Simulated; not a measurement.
The relaxed structure here is a generated cell of Te: the first start was made by placing the elements on the sites of a structure type, and the end was not matched to a known phase here, so it may be hypothetical. Known forms of Te include space group No. 152.

A relaxed structure of Te. Space group Amm2 (No. 38). Level of theory: PBE (plane waves to 420 eV, PAW, scalar-relativistic).

Space group Amm2 (No. 38); a = 6.3810 Å, b = 4.7738 Å, c = 10.1336 Å, α = 90.00°, β = 90.00°, γ = 90.00°

```
atom  site  symmetry       x       y       z
----  ----  --------  ------  ------  ------
Te      2a       mm2  0.0000  0.0000  0.9886
Te      2b       mm2  0.5000  0.5000  0.4752
Te      2a       mm2  0.0000  0.0000  0.3387
Te      2b       mm2  0.5000  0.5000  0.1975
```
(The calculation used a cell of 4 atoms; values per cell refer to that cell.)

| Property | Result |
|---|---|
| Volume per atom | 38.59 Å³ |
| Band gap | no gap (metallic) |
| Density of states at the Fermi level | about 0.51 states/eV/atom (0.05 eV Fermi–Dirac broadening, 8×11×11 k-mesh) |
| Shortest distances | Te–Te 2.81 Å |
| k-mesh | 8×11×11 |

Band energies at high-symmetry points (eV from the Fermi level; labels of this space group; no spin-orbit coupling), from −5 eV up to 4.7 eV:

```csv
point,energies
Γ,-4.47 -4.30 -2.84 -1.87 -0.94 -0.60 -0.54 -0.19 1.30 2.00 2.73
Y,-4.73 -4.55 -2.54 -2.02 -2.01 -1.80 -0.22 -0.15 1.04 1.16 2.24 2.49 4.14
C0,-4.60 -4.48 -4.19 -2.23 -1.53 -1.23 -1.18 -0.87 0.87 2.52 2.82 3.45 4.51
Σ0,-4.60 -4.48 -4.19 -2.23 -1.53 -1.23 -1.18 -0.87 0.87 2.52 2.82 3.45 4.51
Z,-4.39 -4.22 -3.09 -2.73 -2.40 -1.92 -0.74 -0.63 0.13 0.17 1.01 1.75
A0,-4.71 -4.40 -2.26 -2.01 -1.73 -1.48 -1.14 -0.73 -0.23 0.83 2.91 3.23
E0,-4.71 -4.40 -2.26 -2.01 -1.73 -1.48 -1.14 -0.73 -0.23 0.83 2.91 3.23
T,-4.40 -2.84 -2.63 -2.47 -2.05 -1.59 -0.39 -0.23 -0.08 0.92 1.27 2.08
```

No spin polarisation in the result.

The run could not lose the symmetry of its start: the end is stationary, and may be a saddle point rather than a minimum.

It was reached from a disturbed copy of a P6₃/mmc (No. 194) cell, against which it lies -0.06 eV/atom.
